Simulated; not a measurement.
The relaxed structure here is a generated cell of TiB2: the first start was made by placing the elements on the sites of a structure type, and the end was not matched to a known phase here, so it may be hypothetical. Known forms of TiB2 include space group No. 191.

The end point of a relaxation of TiB2. Space group Fd-3m (No. 227). All values below come from PBE (plane waves to 420 eV, PAW, scalar-relativistic).

```cif
data_B32Ti16
_chemical_formula_sum 'Ti16 B32'
_space_group_name_H-M_alt 'Fd-3m :1'
_space_group_IT_number 227
_space_group_name_Hall 'F 4d 2 3 -1d'
_cell_length_a 7.87970
_cell_length_b 7.87970
_cell_length_c 7.87970
_cell_angle_alpha 90.000
_cell_angle_beta 90.000
_cell_angle_gamma 90.000
loop_
_atom_site_label
_atom_site_type_symbol
_atom_site_symmetry_multiplicity
_atom_site_Wyckoff_symbol
_atom_site_fract_x
_atom_site_fract_y
_atom_site_fract_z
_atom_site_occupancy
Ti1 Ti 16 c 0.12500 0.12500 0.12500 1
B1 B 32 e 0.42025 0.42025 0.42025 1
```
(The calculation used a cell of 12 atoms; values per cell refer to that cell.)

| Quantity | Result |
|---|---|
| Volume per atom | 10.19 Å³ |
| Band gap | zero (metallic) |
| Density of states at the Fermi level | about 0.55 states/eV/atom (0.05 eV Fermi–Dirac broadening, 8×8×8 k-mesh) |
| Shortest distances | B–B 1.78 Å; B–Ti 2.38 Å; Ti–Ti 2.79 Å |
| k-mesh | 8×8×8 |

Band energies at high-symmetry points (eV from the Fermi level; labels of this space group; no spin-orbit coupling), from −5 eV up to 2.2 eV:

```json
[
 {"point": "Γ", "energies": "-4.72 -4.72 -4.72 -3.66 -3.66 -3.66 -2.19 -2.19 -2.08 -1.18 -0.32 -0.32 1.02 1.02 1.02 1.23 1.23 1.45 1.45 1.45 1.61 1.61 1.61"},
 {"point": "X", "energies": "-4.14 -4.14 -3.35 -3.35 -2.28 -2.28 -2.11 -2.11 -1.42 -1.42 -1.07 -1.07 -1.01 -1.01 0.27 0.27 1.10 1.10 1.85 1.85"},
 {"point": "U", "energies": "-4.28 -4.05 -3.56 -3.38 -3.29 -2.55 -1.91 -1.73 -1.26 -1.22 -1.11 -0.95 -0.70 -0.65 -0.13 -0.01 0.76 0.86 1.47 1.94"},
 {"point": "K", "energies": "-4.28 -4.05 -3.56 -3.38 -3.29 -2.55 -1.91 -1.73 -1.26 -1.22 -1.11 -0.95 -0.70 -0.65 -0.13 -0.01 0.76 0.86 1.47 1.94"},
 {"point": "L", "energies": "-5.00 -5.00 -4.75 -3.85 -2.77 -2.63 -2.61 -2.61 -1.90 -1.90 -1.36 -1.36 -0.50 -0.40 0.30 0.30 0.45 0.45 1.01 1.13 1.28 2.00 2.00 2.17 2.17"},
 {"point": "W", "energies": "-4.21 -4.21 -3.50 -3.50 -3.03 -3.03 -1.65 -1.65 -1.24 -1.24 -1.08 -1.08 -0.58 -0.58 -0.05 -0.05 0.47 0.47 2.04 2.04 2.16 2.16"}
]
```

No spin polarisation in the result.

The run could not lose the symmetry of its start, so the end can be a saddle point.
